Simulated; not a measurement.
A relaxation computed with an electronic-structure code, from input to last step.

```yaml
crystal:
  lattice:
    - [3.81706029, 0.0, 0.0]
    - [0.0, 3.81706029, 0.0]
    - [0.0, 0.0, 3.81706029]
  atoms:
    - { symbol: Ir, position: [0.0, 0.0, 0.0] }
    - { symbol: Rh, position: [0.0, 0.5, 0.5] }
    - { symbol: Rh, position: [0.5, 0.0, 0.5] }
    - { symbol: Rh, position: [0.5, 0.5, 0.0] }
basis:
  ecutwfc: 420
kpoints:
  mp_grid: { grid: [4, 4, 4] }
hamiltonian:
  xc: pbe
scf:
  occupations: { method: gaussian, width: 0.1 }
  lower_state_search: "off"
output:
  forces: true
  stress: true
  eigenvalues: true
relax:
  adjacent_minimum: "off"
  f_tol: 0.04
  max_steps: 70
  cell: { stress_tol: 0.4 }
```

```bash
dft run input.yaml --threads 1 --pin off --max-ram 2560MiB --backend cpu --events-out ev --progress --plain --runs-dir out
```

Computed with DFT PBE, scalar-relativistic, plane waves, PAW.

Of 4 frames 4 are shown, positions in Å and forces in eV/Å; the SCF threshold varies from step to step. Steps run on the plane waves of an earlier cell, with a Pulay correction in the pressure. The basis is chosen afresh for the last frame, the zero of the energies, and at times for earlier ones too; energy and pressure step there, also at an unchanged geometry. The mark taken_back stands on steps that the optimiser undid.

```xyz
4
Lattice="3.8171 0.0000 0.0000 0.0000 3.8171 0.0000 0.0000 0.0000 3.8171" Properties=species:S:1:pos:R:3:forces:R:3 pbc="T T T" step=1 free_energy_over_end_meV_per_atom=6.99 pressure_GPa=6.88
Ir    0.0000    0.0000    0.0000    0.0000    0.0000    0.0000
Rh    0.0000    1.9085    1.9085    0.0000    0.0000    0.0000
Rh    1.9085    0.0000    1.9085    0.0000    0.0000    0.0000
Rh    1.9085    1.9085    0.0000    0.0000    0.0000    0.0000
4
Lattice="3.8809 0.0000 0.0000 0.0000 3.8809 0.0000 0.0000 0.0000 3.8809" Properties=species:S:1:pos:R:3:forces:R:3 pbc="T T T" step=2 free_energy_over_end_meV_per_atom=8.37 pressure_GPa=-6.61 taken_back
Ir    0.0000    0.0000    0.0000    0.0000    0.0000    0.0000
Rh    0.0000    1.9404    1.9404    0.0000    0.0000    0.0000
Rh    1.9404    0.0000    1.9404    0.0000    0.0000    0.0000
Rh    1.9404    1.9404    0.0000    0.0000    0.0000    0.0000
4
Lattice="3.8483 0.0000 0.0000 0.0000 3.8483 0.0000 0.0000 0.0000 3.8483" Properties=species:S:1:pos:R:3:forces:R:3 pbc="T T T" step=3 free_energy_over_end_meV_per_atom=0.21 pressure_GPa=-0.17
Ir    0.0000    0.0000    0.0000    0.0000    0.0000    0.0000
Rh    0.0000    1.9241    1.9241    0.0000    0.0000    0.0000
Rh    1.9241    0.0000    1.9241    0.0000    0.0000    0.0000
Rh    1.9241    1.9241    0.0000    0.0000    0.0000    0.0000
4
Lattice="3.8483 0.0000 0.0000 0.0000 3.8483 0.0000 0.0000 0.0000 3.8483" Properties=species:S:1:pos:R:3:forces:R:3 pbc="T T T" step=4 free_energy_over_end_meV_per_atom=0.00 pressure_GPa=-0.18
Ir    0.0000    0.0000    0.0000    0.0000    0.0000    0.0000
Rh    0.0000    1.9241    1.9241    0.0000    0.0000    0.0000
Rh    1.9241    0.0000    1.9241    0.0000    0.0000    0.0000
Rh    1.9241    1.9241    0.0000    0.0000    0.0000    0.0000
```

The run took 8.9 s on 1 thread of Intel(R) Xeon(R) Platinum 8259CL CPU @ 2.50GHz (Skylake/Cascade Lake), on a shared host, peak memory 0.38 GiB.

The k mesh is coarse. Spin–orbit coupling is left out, which can shift energies with elements as heavy as these.